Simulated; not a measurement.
TiPbO₃ (cubic perovskite)

```cif
data_O3PbTi
_chemical_formula_sum 'Pb1 Ti1 O3'
_space_group_name_H-M_alt 'P 1'
_space_group_IT_number 1
_cell_length_a 3.96654
_cell_length_b 3.96654
_cell_length_c 3.96654
_cell_angle_alpha 90.000
_cell_angle_beta 90.000
_cell_angle_gamma 90.000
loop_
_space_group_symop_operation_xyz
  'x, y, z'
loop_
_atom_site_label
_atom_site_type_symbol
_atom_site_fract_x
_atom_site_fract_y
_atom_site_fract_z
_atom_site_occupancy
Pb1 Pb 0.00000 0.00000 0.00000 1
Ti1 Ti 0.50000 0.50000 0.50000 1
O1 O 0.00000 0.50000 0.50000 1
O2 O 0.50000 0.50000 0.00000 1
O3 O 0.50000 0.00000 0.50000 1
```

Equation-of-state scan: isotropic scaling of the cell above, V₀ being its volume. Symmetry pins the atoms to their sites.

Calculation: PBE (plane waves to 420 eV, PAW, scalar-relativistic). k mesh 8×8×8 (Γ-centred), Fermi-Dirac smearing 0.05 eV. The energy includes the smearing's −TS. Compression counts positive. Spin-orbit coupling is left out, though Pb is heavy. The PAW data are the program's earlier set. This is a high-temperature form of TiPbO3. TiPbO3 is run without spin polarisation. TiPbO3 was relaxed with its symmetry unable to fall. The zero of ΔE is the relaxed starting cell.

The scan covers V/V₀ from 0.900 to 1.100 in 9 points.

### Question
What is ΔE at V/V₀ = 0.900?

### Answer
81.7 meV/atom.

### Question
What pressure does the cell carry at V/V₀ = 0.900?

### Answer
23.1 GPa.

### Question
What is ΔE at V/V₀ = 1.100?

### Answer
56.6 meV/atom.

(Under strain, the slope of the energy per volume gives the stress and its curvature an elastic modulus.)
